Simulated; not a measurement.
This cell of TiSe2 (CdI2 type) is off equilibrium:

```
CELL_PARAMETERS angstrom
      3.43761     0.00000     0.00000
     -1.71880     2.97705     0.00000
      0.00000     0.00000    11.61484
ATOMIC_POSITIONS crystal
  Ti 0.01589 0.03178 0.00000
  Ti 0.98411 0.96822 0.50000
  Se 0.35013 0.70026 0.13246
  Se 0.31654 0.63308 0.63246
  Se 0.64987 0.29974 0.36754
  Se 0.68346 0.36692 0.86754
```

Calculation: LDA (plane waves to 420 eV, PAW, scalar-relativistic). k mesh 16×16×4 (Γ-centred), Fermi-Dirac smearing 0.05 eV. Compression counts positive. With partly filled bands, energies and forces of such displacements shift with the k mesh and the smearing. TiSe2 is run without spin polarisation. TiSe2 was relaxed with its symmetry unable to fall.

Problem. Predict the force on every atom, in eV/Å.

Solution. 
```tsv
atom	Fx	Fy	Fz
Ti1	0.000	-0.021	0.001
Ti2	0.000	0.021	-0.001
Se3	0.000	-0.042	-0.013
Se4	0.000	0.035	-0.011
Se5	0.000	0.042	0.013
Se6	0.000	-0.035	0.011
```

(A displaced cell: forces are minus the slopes of the energy, force constants its curvatures, and phonons follow from these.)
